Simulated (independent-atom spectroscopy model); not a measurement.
# X-ray fluorescence of CaZnSi₂O₆

Material: CaZnSi₂O₆, density 3.694 g/cm³ (from a DFT-relaxed cell). Simulated primary fluorescence of a thick homogeneous sample (Sherman equation, xraylib cascade cross sections); no secondary enhancement or detector response. Only a fixed set of main lines is modelled (Kα, Kβ; from Sc Lℓ, Lη, Lα, Lβ1-4,6,15, Lγ1-3; from Gd Mα and Mβ, which are rough), and Siegbahn partners within 80 eV are merged at their weighted mean. Lines under 1 keV or 0.3 % are left out.

Conditions: 12 keV photons, incidence 45°, take-off 45° from the surface.

```tsv
energy (keV)	assignment	relative intensity	depth (μm)
3.690	Ca Kα1,2	2.3	5.3
4.013	Ca Kβ1,3	0.36	6.4
8.631	Zn Kα1,2	100.0	19
9.572	Zn Kβ1,3	15.6	22
```

The depth is the 1/e sampling depth of each line in this geometry.

Problem. How do the shares of the listed intensity compare with the atomic fractions?

Solution. Zn: 97.7 % of the intensity, 10.0 % of the atoms; Ca: 2.3 % of the intensity, 10.0 % of the atoms. Excitation, fluorescence yield and absorption in the matrix differ from line to line. No peak is listed for Si, O (not excited, outside the range or under the cut).
